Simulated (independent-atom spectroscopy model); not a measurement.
**Ca₂Ta₃CuBrO₁₀: ion backscattering**

Material: Ca₂Ta₃CuBrO₁₀, density 6.267 g/cm³ (from a DFT-relaxed cell). Calculated for a thin film: kinematic factor at the mean atomic weight, Rutherford cross section in the laboratory frame with L'Ecuyer screening, area = atoms × cross section. Energy loss, isotope splitting and nuclear resonances are left out, resolution is ideal, and atoms about as light as the ion give no peak.

Input settings:

```yaml
task: "rbs"
elements: ["Ca", "Ta", "Cu", "Br", "O"]
counts: [2, 3, 1, 1, 10]
density: 6.267   # g/cm^3
ion: "He"
ion_energy: 1.5   # MeV
scattering_angle: 165   # deg
```

Conditions: 1.5 MeV ⁴He ions, scattering angle 165°.

```
energy (keV)  assignment  relative intensity  kinematic factor  cross section (b/sr)
         549           O                 3.6            0.3659                 0.134
        1012          Ca                 5.0            0.6743                 0.932
        1171          Cu                 5.3            0.7804                  1.98
        1232          Br                 7.7            0.8211                  2.88
        1375          Ta               100.0            0.9167                  12.4
```
